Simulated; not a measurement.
hypothetical Ag (simple cubic)

```xyz
1
Lattice="2.7503 0.0000 0.0000 0.0000 2.7503 0.0000 0.0000 0.0000 2.7503" Properties=species:S:1:pos:R:3 pbc="T T T"
Ag     0.0000     0.0000     0.0000
```

These are PBE (plane waves to 420 eV, PAW, scalar-relativistic) values and carry that method's errors. Harmonic phonons by density-functional perturbation theory on a 18×18×18 k mesh, in cm⁻¹ and rounded to 5; i marks imaginary ones, q is in fractions of the reciprocal vectors of the cell shown, and the three acoustic modes at Γ are left out. Ag was placed on the given prototype; in this space group it isn't among the measured cells at hand, so it is a hypothetical phase, unless it forms under other conditions; the measured ambient cells at hand have space group No. 225. Ag was relaxed with its symmetry unable to fall.

Question: Does any mode at X = (0.5, 0.0, 0.0), M = (0.5, 0.5, 0.0), R = (0.5, 0.5, 0.5) come out imaginary?

Answer: Unstable at this level: the lowest mode is 65i cm⁻¹ at M = (0.5, 0.5, 0.0).

Question: Predict the phonon wavenumbers at X = (0.5, 0.0, 0.0), M = (0.5, 0.5, 0.0), R = (0.5, 0.5, 0.5).

Answer: 
| q | wavenumbers (cm⁻¹) |
|---|---|
| X = (0.5, 0.0, 0.0) | 45i (×2), 165 |
| M = (0.5, 0.5, 0.0) | 65i, 160 (×2) |
| R = (0.5, 0.5, 0.5) | 160 (×3) |
